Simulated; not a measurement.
A starting guess for Ca:

```xyz
1
Lattice="0.0000 2.7900 2.7900 2.7900 0.0000 2.7900 2.7900 2.7900 0.0000" Properties=species:S:1:pos:R:3 pbc="T T T"
Ca     0.0000     0.0000     0.0000
```

Problem. What pressure does plane-wave PAW PBE find here?

Solution. -0.5 GPa.

Problem. Cell and atoms are relaxed under the start's symmetry. What changes?

Solution. The volume shrinks by 3.0 % and the energy changes by -2 meV/atom; space group Fm-3m. Structure at the end of this relaxation, on a 10×10×10 k-mesh:
```xyz
1
Lattice="0.0000 2.7622 2.7622 2.7622 0.0000 2.7622 2.7622 2.7622 0.0000" Properties=species:S:1:pos:R:3 pbc="T T T"
Ca     0.0000     0.0000     0.0000
```

Symmetry was held in the PBE relaxation.

Potentials: the earlier of the program's two PAW sets.
